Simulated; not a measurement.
Values for one crystal, relaxed and computed with r²SCAN in a plane-wave PAW code; other levels are named.

```yaml
volume_per_atom: 14.93 Å³
electronic_character: metallic (no gap)
Formation energy from the elements (no fitted shifts): -0.52 eV/atom
Bulk modulus (Birch–Murnaghan fit): 227 GPa
Density of states at the Fermi level: 0.73 states/eV per atom (mean over ±0.08 eV)
Pressure derivative B′: 5.5
```

Question: Pick the material that matches.
A. LuAl3, Cu3Au type
B. Sn2Pt, fluorite or antifluorite type
C. MnPt3, Cu3Au type
D. ScAl3, Cu3Au type

Answer: C, MnPt3, Cu3Au type

Space group Pm-3m (Cu3Au type). The workflow started from an entry of the Crystallography Open Database (COD). Whether it is the stable phase at ambient conditions was not checked. The cell was relaxed with r²SCAN under the symmetry of its start; whether a distortion lowers the energy is not shown. The final state is ferromagnetic, the only order run, not a proven ground state. Other orbital occupations within this spin state were not tried. The references are the lowest solids computed at this level, not always the standard phases. The manganese reference at this level is an antiferromagnetic Cmcm phase, not α-Mn (plain r²SCAN puts it about 0.13 eV/atom below the α-Mn state found). Spin–orbit coupling is left out wherever it is not named.

Potentials: the later of the program's two PAW sets.
